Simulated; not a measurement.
Q: ScF3 (ReO3 type, Pm-3m) is relaxed with plane-wave PAW PBEsol. What lattice parameters of the conventional cell result?

A: a = 4.021 Å.

Q: Is it a metal or does it have a gap at this level?

A: A gap of 6.26 eV, indirect.

The first step of the workflow began from a Materials Project structure, measured or hypothetical; the Crystallography Open Database files this formula in space group No. 221, but the cells were not matched. Its standing as an ambient phase is unchecked. The cell was relaxed with PBEsol under the symmetry of its start; whether a distortion lowers the energy is not shown. The run is not spin-polarised.

Potentials: the earlier of the program's two PAW sets. The files were generated under PBE; for other functionals the program regenerates the frozen cores, and for LDA and PBEsol the local potential too.
